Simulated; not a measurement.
Relaxed candidate structures of TiCo:

A. P2₁3 (No. 198), cP8, AFLOW prototype AB_cP8_198_a_a (B20, as in FeSi); a = 4.773 Å, b = 4.773 Å, c = 4.773 Å, α = 90.00°, β = 90.00°, γ = 90.00°; Ti 4a (0.166, 0.166, 0.166); Co 4a (0.830, 0.830, 0.830); non-magnetic

B. P6₃/mmc (No. 194), hP4; a = b = 4.0512 Å, c = 4.8140 Å, α = β = 90.00°, γ = 120.00°; Co 2d (0.667, 0.333, 0.250); Ti 2c (0.333, 0.667, 0.250); non-magnetic

C. Pm (No. 6), mP12; a = 5.0080 Å, b = 3.9925 Å, c = 8.5625 Å, α = γ = 90.00°, β = 101.12°; non-magnetic

D. Pm-3m (No. 221), cP6, AFLOW prototype AB_cP6_221_c_d (as in NbO); a = b = c = 4.5907 Å, α = β = γ = 90.00°; Ti 3c (0.000, 0.500, 0.500); Co 3d (0.000, 0.000, 0.500); non-magnetic

E. Pm-3m (No. 221), cP2, CsCl type; a = b = c = 2.986 Å, α = β = γ = 90.00°; Ti 1a (0.000, 0.000, 0.000); Co 1b (0.500, 0.500, 0.500); ferromagnetic

Rank these by energy per atom (lowest first), as PBE (plane waves to 420 eV, PAW, scalar-relativistic) gives it.

E (reference, the lowest among the structures calculated here), A (+0.17 eV/atom), C (+0.20 eV/atom), B (+0.83 eV/atom), D (+1.08 eV/atom)

Probably no minimum, since a slightly shaken restart fell lower: Pm-3m, cP6, AFLOW prototype AB_cP6_221_c_d (as in NbO), non-magnetic (by 0.88 eV/atom, to Pm). 2 runs with a doubtful electronic state, a coarser numerical grid, an end not at rest or a source that can't be used are left out. Each run could gain symmetry but not lose that of its start, so entries can be saddle points. From databases, or of a type measured for this composition: Pm-3m, cP2, CsCl type (its ferromagnetism is PBE's result; real TiCo is paramagnetic); the others are generated cells (placed on structure types, drawn at random or relaxed from a shaken cell) that were not matched to a known phase here. Each structure is listed in the lowest spin state found for it. Energies are at zero temperature and pressure, without zero-point motion. Each cell has its own k-point mesh; energy differences are given only to the digits this allows. Spin states reached: non-magnetic, ferromagnetic; non-magnetic ones ran without spin or lost their moments; spin orders were not searched systematically.
